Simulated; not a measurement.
BaO$_{2}$:
```
BaO2
1.0
   -1.88679     1.88679     3.37730
    1.88679    -1.88679     3.37730
    1.88679     1.88679    -3.37730
Ba O
1 2
Direct
  0.00000   0.00000   0.00000
  0.39124   0.39124   0.00000
  0.60876   0.60876   0.00000
```

Tensor components refer to the Cartesian frame of this cell.

Task: Give the high-frequency dielectric tensor and the Born effective charge tensors of the independent atoms from DFPT, the unnamed program at the PBEsol level (PAW).

Result: 
ε∞:
```
3.59  0.00  0.00
0.00  3.59  0.00
0.00  0.00  3.85
```
Z* of atom 1 (Ba), rows: field, columns: displacement, in e:
```
2.95  0.00  0.00
0.00  2.95  0.00
0.00  0.00  2.86
```
Z* of atom 2 (O), rows: field, columns: displacement, in e:
```
-1.47   0.00   0.00
 0.00  -1.47   0.00
 0.00   0.00  -1.43
```

Static charges for comparison (Bader): Ba1 +1.55, O2 -0.77 e. Born charges measure polarisation by displacement and can exceed these by far.

Space group I4/mmm (MoSi2 or CaC2 type). The workflow started from a Materials Project entry (that database holds measured and hypothetical structures alike); the Crystallography Open Database files this formula in space group No. 139, but the cells were not matched. Its standing as an ambient phase is unchecked. The PBEsol relaxation kept the symmetry of its start; whether a distortion lowers the energy is not shown. Spin–orbit coupling is left out wherever it is not named.

Potentials: the later of the program's two PAW sets.
